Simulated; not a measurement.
GeS:
```xyz
8
Lattice="10.8353 0.0000 0.0000 0.0000 3.5902 0.0000 0.0000 0.0000 4.5479" Properties=species:S:1:pos:R:3 pbc="T T T"
Ge     9.4449     0.8975     1.6573
Ge     1.3905     2.6926     2.8906
Ge     6.8081     2.6926     3.9312
Ge     4.0272     0.8975     0.6167
S      7.1012     0.8975     2.3342
S      3.7342     2.6926     2.2137
S      9.1518     2.6926     0.0603
S      1.6835     0.8975     4.4876
```

Relaxed with r²SCAN. Special points in fractions of this cell's reciprocal vectors: Γ (0.000, 0.000, 0.000); X (0.500, 0.000, 0.000); S (0.500, 0.500, 0.000); Y (0.000, 0.500, 0.000); Z (0.000, 0.000, 0.500); U (0.500, 0.000, 0.500); R (0.500, 0.500, 0.500); T (0.000, 0.500, 0.500).

Problem. List the band energies nearest the valence-band maximum at these points for DFT-r²SCAN with PAW potentials.

Solution. In eV from the valence-band maximum; about four levels below and three above (degenerate sets whole), none deeper than 8.9 eV; points with the same levels are listed once.

```csv
k,below,above
Γ,-1.93 -1.05 -1.00 0.00,1.36 2.45 2.87
X,-2.07 -2.07 -0.47 -0.47,2.30 2.30 2.75 2.75
S,-1.74 -1.74 -1.74 -1.74,1.85 1.85 1.85 1.85
Y,-1.83 -1.83 -1.39 -1.39,1.55 1.55 1.79 1.79
Z,-1.29 -1.29 -0.46 -0.46,2.07 2.07 2.71 2.71
U,-1.17 -1.17 -0.48 -0.48,2.08 2.08 2.55 2.55
R,-1.53 -1.53 -1.53 -1.53,3.02 3.02 3.02 3.02
T,-2.02 -2.02 -1.42 -1.42,3.18 3.18 3.23 3.23
```

Space group Pnma. Symmetry was held in the r²SCAN relaxation. A crystal of weakly bound layers computed without a dispersion correction: the cell and the soft elastic constants depend strongly on that. Scalar-relativistic: spin–orbit coupling is off unless named, which matters more the heavier the elements.

Potentials: the later of the program's two PAW sets.
